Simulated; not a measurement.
According to DFT-PBE with PAW potentials, HfO2 in the fluorite structure (Fm-3m) relaxes to a = 5.098 Å. Hf has 8 nearest neighbours from 2.21 Å (cubic); O has 4 nearest neighbours from 2.21 Å (tetrahedral). Its formation energy from the elements is -3.35 eV/atom, with no fitted shifts.

It is gapped at this level: 3.75 eV (direct). The valence maximum lies at X and the conduction minimum at X (3 equivalent valleys). Gap from PBE with spin–orbit coupling: 3.75 eV. The electron mass is 0.74, 0.74, 1.2 mₑ (principal values). The hole mass is 0.29, 3.1, 3.1 mₑ (principal values).

The bulk modulus is 246 GPa.

This is a known high-temperature phase of the composition, computed here at zero pressure and temperature. The PBE relaxation kept the symmetry of its start; whether a distortion lowers the energy is not shown. No spin polarisation was allowed. The references are the lowest solids computed at this level, not always the standard phases (solids in place of the gases). Scalar-relativistic: spin–orbit coupling is off unless named, which matters more the heavier the elements.

Potentials: the earlier of the program's two PAW sets.
